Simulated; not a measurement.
Profile along the N–Nb line in NbN (rock salt)

NbN (rock salt), conventional cell a = 4.412 Å, b = 4.412 Å, c = 4.412 Å, α = 90.00°, β = 90.00°, γ = 90.00°. The calculation uses the primitive cell of 2 atoms, to which meshes and values per cell refer.

Fields along a shortest N–Nb line of a {100} plane (2.21 Å), from N to Nb, interpolated on the slice's grid (step about 0.1 Å). These are r2SCAN (plane waves to 500 eV, PAW, scalar-relativistic) values and carry that method's errors. k mesh 18×18×18. Near the nuclei the fields are pseudised (PAW); where an atom keeps semicore shells as valence, they peak there. NbN is run without spin polarisation. NbN was relaxed with its symmetry unable to fall. The PAW data are the program's earlier set. This is a high-temperature form of NbN.

| distance from N (Å) | valence electron density (e/Å³) | electron localisation function |
|---|---|---|
| 0.00 | 3.22 | x |
| 0.22 | 3.43 | x |
| 0.44 | 2.73 | 0.69 |
| 0.66 | 1.36 | 0.80 |
| 0.88 | 0.70 | 0.56 |
| 1.10 | 0.53 | 0.16 |
| 1.33 | 1.01 | 0.31 |
| 1.55 | 2.71 | 0.68 |
| 1.77 | 4.73 | 0.67 |
| 1.99 | 4.88 | x |
| 2.21 | 4.22 | x |

x: too close to a nucleus for the ELF to mean much.

Density on the N–Nb line (2.21 Å) at its density minimum, 1.0 Å from N: 0.53 e/Å³. ELF at that point: 0.2.
